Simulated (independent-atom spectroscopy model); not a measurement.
LiMn₂F₇: X-ray fluorescence

Material: LiMn₂F₇, density 3.696 g/cm³ (from a DFT-relaxed cell). Calculated with the Sherman equation for a thick sample under monochromatic light: primary fluorescence only, ideal detector. Only a fixed set of main lines is modelled (Kα, Kβ; from Sc Lℓ, Lη, Lα, Lβ1-4,6,15, Lγ1-3; from Gd Mα and Mβ, which are rough), and Siegbahn partners within 80 eV are merged at their weighted mean. Lines under 1 keV or 0.3 % are left out.

Conditions: 12 keV photons, incidence 45°, take-off 45° from the surface.

```tsv
energy (keV)	assignment	relative intensity	depth (μm)
5.895	Mn Kα1,2	100.0	19
6.490	Mn Kβ1,3	15.5	22
```

The depth is the 1/e sampling depth of each line in this geometry.

No peak is listed for Li, F: its lines are not excited, lie outside the range or fall under the cut.
